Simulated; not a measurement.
Ru: one structure

An unreduced description of a crystal follows.

```xyz
1
Lattice="-2.8482 -1.3357 -2.9576 -1.4952 -2.0308 -0.7949 -1.6905 -0.6561 1.9243" Properties=species:S:1:pos:R:3 pbc="T T T"
Ru    -0.8878    -0.4524     0.2580
```

Q: Find the space group, the conventional cell and the occupied Wyckoff positions.

A: Cubic, point group m-3m, Pearson symbol cI2, bcc (W type) structure; the primitive cell holds 1 atom. Sites, in one of the equivalent choices of origin:

Space group Im-3m (No. 229); a = 3.053 Å, b = 3.053 Å, c = 3.053 Å, α = 90.00°, β = 90.00°, γ = 90.00°

```tsv
atom	site	symmetry	x	y	z
Ru	2a	m-3m	0.0000	0.0000	0.0000
```

Cell and atoms are relaxed ones (PBE, not spin-polarised, no dispersion term). The cell is a decorated prototype, which may or may not be a known phase. (spglib and pymatgen; tolerance 0.01 Å.)
